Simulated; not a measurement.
An ordered 4-atom cell of KLiBr2 on the rocksalt lattice (R-3m), relaxed with r2SCAN, was run under altered settings. All numbers are computed, without spin polarisation but where a row says otherwise.

```
Li K Br
1.0
     2.10909    1.21768    7.19814
    -2.10909    1.21768    7.19814
     0.00000   -2.43536    7.19814
Li K Br
1 1 2
Direct
  0.00000 0.00000 0.00000
  0.50000 0.50000 0.50000
  0.26433 0.26433 0.26433
  0.73567 0.73567 0.73567
```

The base run's other keys:
```yaml
kpoints:
  mp_grid: { grid: [6, 6, 6] }
hamiltonian:
  xc: r2scan
scf:
  occupations: { method: fixed }
  n_extra_bands: 5
```

It takes 6 iterations with 2829 plane waves at 500 eV and 32 k points, and leaves a mean stress of +0.01 GPa. The gap over this mesh is 5.119 eV. It ran on 4 threads of Arm Neoverse V2, with other jobs on the host.

Outcomes, with energy and stress as changes against the base:
```
                                 setting            outcome  ΔF (meV/atom)  Δ mean stress (GPa)  gap on the mesh (eV)  iterations  wall time
                      basis.ecutwfc: 250  converged, warned           +134                 0.00                 5.156           6      1.2 s
         kpoints.mp_grid.grid: [5, 5, 5]          converged           +0.1                 0.00                 5.119           6      2.2 s
             scf.eigensolver.kind: dense            refused              –                    –                     –           –     0.22 s
                        basis.xc_grid: 1          converged           +0.3                +0.01                 5.119           6      2.6 s
        scf.mixing.preconditioner: resta          converged            0.0                 0.00                 5.119           6      3.1 s
scf.occupations: methfessel_paxton 0.001          converged            0.0                 0.00                 5.119           6      3.2 s
         scf.occupations: gaussian 0.001          converged            0.0                 0.00                 5.119           6      3.2 s
                   scf.n_extra_bands: 24          converged            0.0                 0.00                 5.119           6      4.3 s
          scf.occupations: gaussian 0.05          converged            0.0                 0.00                 5.119           6      3.1 s
            hamiltonian.dispersion: d3bj  converged, warned           -106                -0.63                 5.119           6      3.1 s
                      basis.ecutwfc: 350  converged, warned           +1.9                 0.00                 5.120           6      1.9 s
                      basis.ecutwfc: 300  converged, warned          +16.3                -0.01                 5.127           6      1.5 s
              hamiltonian.dispersion: d4          converged            -50                -0.28                 5.119           6      3.1 s
           scf.occupations: gaussian 1.5          converged           -0.4                +0.01                 5.119           6      3.2 s
```
A dash marks a value that wasn't obtained or can't be compared. Stress is positive in compression. The base took 3.1 s.

- basis.ecutwfc: 250. 1039 plane waves in place of 2829. The free energy moves by +134 meV an atom, the mean stress by 0.00 GPa and the gap on the mesh by +0.038 eV (to 5.156). The basis is too small: these are errors of the cutoff. Warned: cutoff below recommended.
- scf.eigensolver.kind: dense. The program doesn't start. Error: memory limit exceeded: the `scf loop` phase needs 6.93 GiB against the run's memory maximum of 3.60 GiB; largest carriers: dense eigenproblem matrices 3.79 GiB, dense eigenproblem work in flight 2.47 GiB, unmodelled-tail allowance 0.36 GiB, ion tables 0.10 GiB, projector tables 0.09 GiB […]
- hamiltonian.dispersion: d3bj. The free energy moves by -106 meV an atom, the mean stress by -0.63 GPa and the gap on the mesh by 0.000 eV (to 5.119). A pairwise correction adds to energy, forces and stress after the SCF and leaves the bands alone. Warned: dispersion damping borrowed.
- basis.ecutwfc: 350. 1659 plane waves in place of 2829. The free energy moves by +1.9 meV an atom, the mean stress by 0.00 GPa and the gap on the mesh by +0.002 eV (to 5.120). The basis is too small: these are errors of the cutoff. Warned: cutoff below recommended.
- basis.ecutwfc: 300. 1293 plane waves in place of 2829. The free energy moves by +16.3 meV an atom, the mean stress by -0.01 GPa and the gap on the mesh by +0.008 eV (to 5.127). The basis is too small: these are errors of the cutoff. Warned: cutoff below recommended.
- hamiltonian.dispersion: d4. The free energy moves by -50 meV an atom, the mean stress by -0.28 GPa and the gap on the mesh by 0.000 eV (to 5.119). D4, pair terms with charge-dependent coefficients and a three-body term, adds to energy, forces and stress after the SCF and leaves the bands alone.

Within 1 meV an atom, 0.1 GPa and 0.005 eV of the base stay: kpoints.mp_grid.grid: [5, 5, 5]; basis.xc_grid: 1; scf.mixing.preconditioner: resta; scf.occupations: methfessel_paxton 0.001; scf.occupations: gaussian 0.001; scf.n_extra_bands: 24; scf.occupations: gaussian 0.05; scf.occupations: gaussian 1.5.

Spin-orbit coupling is left out.
